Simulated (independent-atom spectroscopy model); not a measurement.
Calculated: specular X-ray reflectivity by Parratt recursion with Névot-Croce roughness and Henke factors; no beam divergence or background; θ is the grazing angle of incidence, not 2θ. Photon energy 8047.8 eV (λ = 1.5406 Å).

Question: A film of Ir lies on Si (density 2.33 g/cm³, roughness 0.4 nm). What thickness, density and surface roughness give this curve?

(θ (°), log₁₀ R): (0.100, -0.01), (0.150, -0.02), (0.200, -0.03), (0.250, -0.05), (0.300, -0.07), (0.350, -0.10), (0.400, -0.13), (0.450, -0.17), (0.500, -0.23), (0.550, -0.30), (0.600, -0.39), (0.650, -0.51), (0.700, -0.67), (0.750, -0.86), (0.800, -1.10), (0.850, -1.40), (0.900, -1.79), (0.950, -2.31), (1.000, -2.88), (1.050, -2.75), (1.100, -2.41), (1.150, -2.22), (1.200, -2.12), (1.250, -2.09), (1.300, -2.10), (1.350, -2.15), (1.400, -2.23), (1.450, -2.35), (1.500, -2.51), (1.550, -2.70), (1.600, -2.95), (1.650, -3.24), (1.700, -3.55), (1.750, -3.69), (1.800, -3.57), (1.850, -3.38), (1.900, -3.24), (1.950, -3.15), (2.000, -3.10), (2.050, -3.08), (2.100, -3.10), (2.150, -3.15), (2.200, -3.23), (2.250, -3.33), (2.300, -3.46), (2.350, -3.61), (2.400, -3.78), (2.450, -3.94), (2.500, -4.06), (2.550, -4.09), (2.600, -4.05), (2.650, -3.97), (2.700, -3.90), (2.750, -3.85), (2.800, -3.82), (2.850, -3.82), (2.900, -3.84), (2.950, -3.88), (3.000, -3.93), (3.050, -4.01)

Answer: The curve was made with thickness 5.39 nm, density 21.94 g/cm³ and roughness 0.1 nm. In a fit the fringe spacing fixes the thickness, the fringe contrast, and the critical angle where the film's is the higher one, the density, and the decay at high angle the roughness. Three successive clear minima on this grid, from 1° to 2.55°, give λ/(2Δsin θ) ≈ 5.7 nm without a refraction correction.
